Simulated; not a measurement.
The relaxed structure here is a generated cell of BP: the first start was made by placing the elements on the sites of a structure type, and the end was not matched to a known phase here, so it may be hypothetical. Known forms of BP include space group No. 216.

One stationary structure of BP. Space group P4/mmm (No. 123). These are PBE (plane waves to 420 eV, PAW, scalar-relativistic) values and carry that method's errors.

```cif
data_B2P2
_chemical_formula_sum 'B2 P2'
_space_group_name_H-M_alt 'P4/mmm'
_space_group_IT_number 123
_space_group_name_Hall '-P 4 2'
_cell_length_a 2.88628
_cell_length_b 2.88628
_cell_length_c 5.18802
_cell_angle_alpha 90.000
_cell_angle_beta 90.000
_cell_angle_gamma 90.000
loop_
_atom_site_label
_atom_site_type_symbol
_atom_site_symmetry_multiplicity
_atom_site_Wyckoff_symbol
_atom_site_fract_x
_atom_site_fract_y
_atom_site_fract_z
_atom_site_occupancy
B1 B 2 h 0.50000 0.50000 0.16747 1
P1 P 2 g 0.00000 0.00000 0.28622 1
```

```json
{
  "volume_per_atom": "10.80 Å³",
  "band_gap": "no gap (metallic)",
  "Density of states at the Fermi level": "about 0.30 states/eV/atom (0.05 eV Fermi–Dirac broadening, 16×16×9 k-mesh)",
  "shortest_distances": "B–B 1.74 Å; B–P 2.13 Å; P–P 2.22 Å",
  "k-mesh": "16×16×9"
}
```

Band energies at high-symmetry points (eV from the Fermi level; labels of this space group; no spin-orbit coupling), from −5 eV up to 0.8 eV:

| point | energies |
|---|---|
| Γ | -2.22 -2.22 -0.29 0.29 0.29 |
| X | -4.66 |
| M | -3.72 -2.72 -1.50 |
| Z | -1.53 -1.53 -0.94 -0.94 |
| R | -3.39 -2.44 0.73 |
| A | -4.04 -0.55 0.15 |

No spin polarisation in the result.

The run could not lose the symmetry of its start, so the end can be a saddle point.

It was reached from a disturbed copy of a P4/mmm (No. 123) cell, against which it lies -0.27 eV/atom.
